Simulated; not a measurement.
Data:

EuCuBi:
```xyz
6
Lattice="4.6007 0.0000 0.0000 -2.3003 3.9843 0.0000 0.0000 0.0000 8.5867" Properties=species:S:1:pos:R:3 pbc="T T T"
Eu     0.0000     0.0000     4.2934
Eu     0.0000     0.0000     0.0000
Cu     0.0000     2.6562     6.4400
Cu     2.3003     1.3281     2.1467
Bi     2.3003     1.3281     6.4400
Bi     0.0000     2.6562     2.1467
```
The run is spin-polarised.

This is the r²SCAN-relaxed structure.

Problem. All from plane-wave PAW r²SCAN, unless another level is named. Predict the magnetic order.

Solution. ferromagnetic.

Problem. What about the Bader charges?

Solution. Eu +1.33, Cu -0.28, Bi -1.05 e.

Space group P6_3/mmc. The workflow started from a Materials Project entry (that database holds measured and hypothetical structures alike); the Crystallography Open Database copy checked does not list it. With Cu and Bi taken as one species the cell has the higher symmetry P6/mmm, so it may be an ordered model of a mixed-site phase. Its standing as an ambient phase is unchecked. The cell was relaxed with r²SCAN under the symmetry of its start; its stability against distortions is not shown here. Magnetic state: ferromagnetic, chosen from 2 collinear starts compared on coarse meshes (ties went to the first, and starts can fall back to one state), not a proven ground state. Caveat: open 4f shells can settle in a state that is not the lowest. Other orbital occupations within this spin state were not tried. No Hubbard U is applied. Spin–orbit coupling is left out wherever it is not named.

Potentials: the later of the program's two PAW sets.
